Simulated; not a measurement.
# HoAs: computed property card

HoAs:
```xyz
2
Lattice="0.0000 2.8957 2.8957 2.8957 0.0000 2.8957 2.8957 2.8957 0.0000" Properties=species:S:1:pos:R:3 pbc="T T T"
Ho     2.8957     2.8957     2.8957
As     0.0000     0.0000     0.0000
```
Starting moments (μB, in the order of the atoms Ho As): 4.0 0.0.

Space group Fm-3m (No. 225), rock salt; conventional cell a = b = c = 5.791 Å, α = β = γ = 90.00°.

Method: the unnamed program at the r²SCAN level (PAW). The cell and atoms are relaxed at this level. Other levels are named where they apply.

**Cell and energy**

* **Volume per atom**: 24.28 Å³
* **Density**: 8.20 g/cm³

**Electronic structure**

- Electronic character: metallic (no gap)
- Density of states at the Fermi level: 0.05 states/eV per atom (mean over ±0.08 eV)

**Magnetism**

- Magnetic order = ferromagnetic
- Net moment = 2.00 μB per atom

The workflow started from an entry of the Crystallography Open Database (COD). Its standing as an ambient phase is unchecked. Symmetry was held in the r²SCAN relaxation; its stability against distortions is not shown here. Spin order of the final state: ferromagnetic, the only order run, not a proven ground state. The cell computed holds one magnetic atom, so no antiferromagnetic order was within reach. Caveat: open 4f shells can settle in a state that is not the lowest. Other orbital occupations within this spin state were not tried. No Hubbard U is applied. Scalar-relativistic: spin–orbit coupling is off unless named, which matters more the heavier the elements. The moments given are therefore spin moments only, without the large orbital moment of Ho's open 4f shell.

Potentials: the later of the program's two PAW sets.
